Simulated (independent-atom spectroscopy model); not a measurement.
# TeRh: microprobe k-ratios

Material: TeRh, density 9.81 g/cm³ (from a cell in the Crystallography Open Database). Simulated microprobe data: single-scattering Monte Carlo (8000 tracks, Dirac elastic cross sections, Joy-Luo stopping), k-ratios against notional pure-element standards, absorption on the way out, no fluorescence or Coster-Kronig feeding. H to Be give no line.

Beam 10 keV at normal incidence, take-off angle 52.5°.

| line | mass share (%) | k-ratio | k / mass fraction | escaping fraction | mean depth (nm) |
| --- | --- | --- | --- | --- | --- |
| Te Lα | 55.4 | 0.512 | 0.92 | 0.93 | 74 |
| Rh Lα | 44.6 | 0.462 | 1.03 | 0.93 | 83 |

Run: 0.37 s of CPU time on 1 thread of Intel(R) Xeon(R) Processor @ 2.60GHz (shared host), peak memory 0.87 GiB. The time includes the standards where they had not yet been cached.
